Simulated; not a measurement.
## How far is this GaAs2 from the hull?

The calculation used DFT PBE, scalar-relativistic, plane waves, PAW. All cells share a 420 eV cutoff and Γ-centred k meshes spaced about 0.3 Å⁻¹ or finer (0.25 for metals, 2π included). No spin polarisation.

Energies over the elements count from the elements' standard structures at the same level, with no fitted energy shifts.

These are static total energies at zero pressure. Weakly bound directions are ill-defined at this level, which has no dispersion term (GaAs2 P-3m1). The reference form of As is held partly by dispersion forces, which this level lacks.

The competitors are the elements and 2 reference phases of this chemical system (from databases or known types: Ga3As, GaAs), relaxed at the same level; other known phases may be missing.

The candidate was reached from: a cell proposed by chemical analogy.

```cif
data_structure
_symmetry_space_group_name_H-M 'P-3m1'
_symmetry_Int_Tables_number 164
_cell_length_a 3.9308
_cell_length_b 3.9308
_cell_length_c 11.4251
_cell_angle_alpha 90.000
_cell_angle_beta 90.000
_cell_angle_gamma 120.000
_cell_volume 152.88
loop_
_atom_site_label
_atom_site_type_symbol
_atom_site_symmetry_multiplicity
_atom_site_Wyckoff_symbol
_atom_site_fract_x
_atom_site_fract_y
_atom_site_fract_z
_atom_site_occupancy
Ga1 Ga 2 d 0.33333 0.66667 0.08306 1
As1 As 2 d 0.66667 0.33333 0.55693 1
As2 As 2 d 0.66667 0.33333 0.16375 1
```

Task: Is it stable, and against what?

Result: Not stable. Its formation energy is -0.037 eV/atom. The lowest competing mixture at this composition is this:

```csv
phase,space group,source,share of atoms,ΔE_f (eV/atom)
As,-,element,0.3333,-0.0010
GaAs,F-43m (No. 216),COD,0.6667,-0.352
```

The lowest database cell of As (-0.0010) lies slightly below the reference, hence the non-zero entry.

The mixture lies at -0.235 eV/atom, and the candidate lies 198 meV/atom above it. The candidate matches no cell in the subsets of the Crystallography Open Database and the Materials Project at hand. It is metastable at best. Phonons aren't part of this comparison. It holds As–As nets (shortest 2.62 Å).
